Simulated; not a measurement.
LiV$_{2}$O$_{5}$:
```cif
data_Li2O10V4
_chemical_formula_sum 'Li2 V4 O10'
_space_group_name_H-M_alt 'P 1'
_space_group_IT_number 1
_cell_length_a 3.56646
_cell_length_b 11.21885
_cell_length_c 4.54365
_cell_angle_alpha 90.000
_cell_angle_beta 90.000
_cell_angle_gamma 90.000
loop_
_space_group_symop_operation_xyz
  'x, y, z'
loop_
_atom_site_label
_atom_site_type_symbol
_atom_site_fract_x
_atom_site_fract_y
_atom_site_fract_z
_atom_site_occupancy
Li1 Li 0.00000 0.50000 0.76939 1
Li2 Li 0.50000 0.00000 0.23061 1
V1 V 0.50000 0.65202 0.38126 1
V2 V 0.50000 0.34798 0.38126 1
V3 V 0.00000 0.84798 0.61874 1
V4 V 0.00000 0.15202 0.61874 1
O1 O 0.50000 0.63597 0.03123 1
O2 O 0.50000 0.36403 0.03123 1
O3 O 0.00000 0.86403 0.96877 1
O4 O 0.00000 0.13597 0.96877 1
O5 O 0.00000 0.00000 0.48360 1
O6 O 0.50000 0.50000 0.51640 1
O7 O 0.50000 0.82346 0.48383 1
O8 O 0.50000 0.17654 0.48383 1
O9 O 0.00000 0.67654 0.51617 1
O10 O 0.00000 0.32346 0.51617 1
```
The run started spin-polarised and ended ferromagnetic.

Relaxed with r²SCAN+D4.

Q: Which orbitals make up the states near the band edges in DFT-r²SCAN+D4 with PAW potentials?

A: Top 1 eV of the valence band: V 3d 86 %, O 2p 12 %. Bottom 1 eV of the conduction band: V 3d 79 %, O 2p 18 %. Projections are on Löwdin-orthogonalised atomic valence shells; empty p or d shells of many metals are not among them.

Q: Tabulate the density of states.

A: States/eV per cell of 16 atoms, in 0.25 eV bins, energy from the valence-band maximum.

| E (eV) | total | O 2p | V 3d | O 2s |
|---|---|---|---|---|
| -7.65 | 0.00 | 0.00 | 0.00 | 0.00 |
| -7.40 | 5.21 | 3.84 | 1.09 | 0.02 |
| -7.15 | 9.50 | 6.98 | 2.07 | 0.03 |
| -6.90 | 10.86 | 7.81 | 2.60 | 0.05 |
| -6.65 | 13.53 | 9.55 | 3.50 | 0.05 |
| -6.40 | 18.03 | 12.64 | 4.92 | 0.07 |
| -6.15 | 11.28 | 8.18 | 2.77 | 0.05 |
| -5.90 | 12.12 | 8.92 | 2.83 | 0.06 |
| -5.65 | 10.18 | 7.55 | 2.36 | 0.05 |
| -5.40 | 10.09 | 7.45 | 2.30 | 0.11 |
| -5.15 | 9.61 | 7.07 | 2.18 | 0.16 |
| -4.90 | 13.77 | 10.40 | 2.77 | 0.26 |
| -4.65 | 17.24 | 13.35 | 3.22 | 0.31 |
| -4.40 | 11.87 | 9.63 | 1.75 | 0.20 |
| -4.15 | 13.44 | 11.31 | 1.68 | 0.14 |
| -3.90 | 15.72 | 13.47 | 1.83 | 0.13 |
| -3.65 | 17.27 | 15.50 | 1.29 | 0.15 |
| -3.40 | 16.68 | 15.50 | 0.80 | 0.08 |
| -3.15 | 16.72 | 15.72 | 0.66 | 0.08 |
| -2.90 | 6.88 | 6.56 | 0.19 | 0.03 |
| -2.65 | 0.00 | 0.00 | 0.00 | 0.00 |
| -2.40 | 0.00 | 0.00 | 0.00 | 0.00 |
| -2.15 | 0.00 | 0.00 | 0.00 | 0.00 |
| -1.90 | 0.00 | 0.00 | 0.00 | 0.00 |
| -1.65 | 0.00 | 0.00 | 0.00 | 0.00 |
| -1.40 | 0.00 | 0.00 | 0.00 | 0.00 |
| -1.15 | 0.00 | 0.00 | 0.00 | 0.00 |
| -0.90 | 1.17 | 0.09 | 1.08 | 0.00 |
| -0.65 | 2.00 | 0.16 | 1.82 | 0.00 |
| -0.40 | 1.59 | 0.21 | 1.36 | 0.00 |
| -0.15 | 2.99 | 0.50 | 2.44 | 0.00 |
| 0.10 | 0.26 | 0.04 | 0.21 | 0.00 |
| 0.35 | 2.79 | 0.69 | 2.05 | 0.00 |
| 0.60 | 5.24 | 1.19 | 3.87 | 0.03 |
| 0.85 | 1.28 | 0.07 | 1.20 | 0.00 |
| 1.10 | 2.44 | 0.13 | 2.29 | 0.00 |
| 1.35 | 11.59 | 2.17 | 8.88 | 0.22 |
| 1.60 | 13.13 | 2.68 | 9.67 | 0.36 |
| 1.85 | 16.38 | 3.23 | 12.27 | 0.41 |
| 2.10 | 15.19 | 3.64 | 10.79 | 0.32 |
| 2.35 | 8.99 | 2.21 | 6.26 | 0.19 |
| 2.60 | 9.90 | 2.72 | 6.68 | 0.18 |
| 2.85 | 7.07 | 1.96 | 4.65 | 0.18 |
| 3.10 | 7.31 | 2.07 | 4.67 | 0.23 |
| 3.35 | 10.02 | 2.96 | 6.30 | 0.28 |
| 3.60 | 6.85 | 2.03 | 4.19 | 0.26 |
| 3.85 | 8.67 | 2.59 | 5.28 | 0.38 |
| 4.10 | 8.03 | 2.49 | 4.88 | 0.32 |
| 4.35 | 8.07 | 2.67 | 4.84 | 0.23 |
| 4.60 | 7.38 | 2.60 | 4.41 | 0.10 |
| 4.85 | 1.97 | 0.63 | 1.03 | 0.08 |
| 5.10 | 0.52 | 0.04 | 0.03 | 0.11 |

Space group Pmmn. The workflow started from a Materials Project entry (that database holds measured and hypothetical structures alike); the Crystallography Open Database copy checked does not list it. COD files the formula under space group No. 62, 63, so this cell is another polymorph or a model. Its standing as an ambient phase is unchecked. The r²SCAN+D4 relaxation kept the symmetry of its start; whether a distortion lowers the energy is not shown. Spin order of the final state: ferromagnetic, chosen from 3 collinear starts compared on coarse meshes (ties went to the first, and starts can fall back to one state), not a proven ground state. Other orbital occupations within this spin state were not tried. No Hubbard U is applied.

Potentials: the later of the program's two PAW sets.
